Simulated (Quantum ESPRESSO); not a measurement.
Space group C222₁ (No. 20); a = 7.055 Å, b = 7.079 Å, c = 6.947 Å, α = 90.00°, β = 90.00°, γ = 90.00°

```tsv
atom	site	symmetry	x	y	z
O	8c	1	0.3325	0.0684	0.3049
O	8c	1	0.0518	0.1850	0.5771
Al	4a	2..	0.8055	0.0000	0.0000
P	4b	.2.	0.0000	0.6928	0.2500
```
(The calculation used a cell of 12 atoms; values per cell refer to that cell.)

The geometry is that of Materials Project entry mp-4051, symmetrised and not relaxed again.

Problem. What does LDA (pw.x of Quantum ESPRESSO, ONCV potentials, scalar-relativistic) give for the electronic structure near the Fermi level?

Solution. The LDA gap is direct, 5.52 eV at Γ. 

Letters of k points follow the standard setting of the lattice, whose axes may be ordered differently from the printed cell.
